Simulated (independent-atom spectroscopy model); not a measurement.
Line intensities are computed for a thin foil, without absorption or detector efficiency. Only a fixed set of main lines is modelled (Kα, Kβ; from Sc Lℓ, Lη, Lα, Lβ1-4,6,15, Lγ1-3; from Gd Mα and Mβ, which are rough), and Siegbahn partners within 80 eV are merged at their weighted mean. Lines under 0.5 % are left out. Conditions: 60 keV beam, spectrum up to 20 keV.

**Question.** Which composition gives this spectrum?

```
energy (keV)  relative intensity
       0.615                10.1
       0.628                 2.7
       0.704                94.9
       0.718                27.1
       0.792                 5.4
       2.010                62.0
       2.136                 2.8
       4.633                0.63
       5.228                15.9
       5.722                 6.9
       5.723                 1.0
       5.829                 1.5
       6.090                 2.6
       6.400               100.0
       6.604                 1.2
       6.894                0.61
       7.058                13.4
```

In this model the signal per atom, relative to the largest, is 0.940 for the peak at 6.400, 1.00 for the peak at 2.010, 0.900 for the peak at 5.228.

A. Nd₂Fe₁₂P₅
B. Nd₂Fe₁₀P₉
C. NdFe₄P₁₂
D. Nd₂Fe₁₂P₇

**Answer.** D. Assignments: 0.615 Fe Lℓ, 0.628 Fe Lη, 0.704 Fe Lα1,2, 0.718 Fe Lβ1, 0.792 Fe Lβ3,4, 2.010 P Kα1,2, 2.136 P Kβ1,3, 4.633 Nd Lℓ, 5.228 Nd Lα1,2, 5.722 Nd Lβ1, 5.723 Nd Lβ4, 5.829 Nd Lβ3, 6.090 Nd Lβ2,15, 6.400 Fe Kα1,2, 6.604 Nd Lγ1, 6.894 Nd Lγ2,3, 7.058 Fe Kβ1,3. Intensity over signal per atom gives Fe 100.0/0.940 ≈ 110, P 62.0/1.00 ≈ 62, Nd 15.9/0.900 ≈ 18, in the ratio 12 : 7 : 2.
